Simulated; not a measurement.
WO$_{3}$:
```
WO3
1.0
    3.79637     0.00000     0.00000
    0.00000     3.79637     0.00000
    0.00000     0.00000     3.79637
W O
1 3
Direct
  0.00000   0.00000   0.00000
  0.50000   0.00000   0.00000
  0.00000   0.00000   0.50000
  0.00000   0.50000   0.00000
```

Relaxed with r²SCAN. Special points in fractions of this cell's reciprocal vectors: Γ (0.000, 0.000, 0.000); X (0.000, 0.500, 0.000); M (0.500, 0.500, 0.000); R (0.500, 0.500, 0.500).

Question: List the band energies nearest the valence-band maximum at these points for DFT-r²SCAN with PAW potentials.

Answer: In eV from the valence-band maximum; about four levels below and three above (degenerate sets whole), none deeper than 8.9 eV; points with the same levels are listed once.

| k | below | above |
|---|---|---|
| Γ | -1.22 -1.22 -1.22 -1.09 -1.09 -1.09 | 0.94 0.94 0.94 |
| X | -2.52 -1.52 -1.11 -1.11 | 0.99 4.45 4.45 |
| M | -2.29 -1.97 -1.97 -0.01 | 4.47 4.47 5.86 |
| R | -5.51 -5.51 -5.51 0.00 0.00 0.00 | 5.89 5.89 5.89 |

Space group Pm-3m (ReO3 type). The cell is a constructed one: a structure type filled with these elements; the Crystallography Open Database copy checked does not list it. COD files the formula under space group No. 2, 14, 62, 129, 130, 191, so this cell is another polymorph or a model. Whether it is the stable phase at ambient conditions was not checked. The cell was relaxed with r²SCAN under the symmetry of its start; its stability against distortions is not shown here. No spin polarisation was allowed. No Hubbard U is applied. Spin–orbit coupling is left out wherever it is not named.

Potentials: the later of the program's two PAW sets.
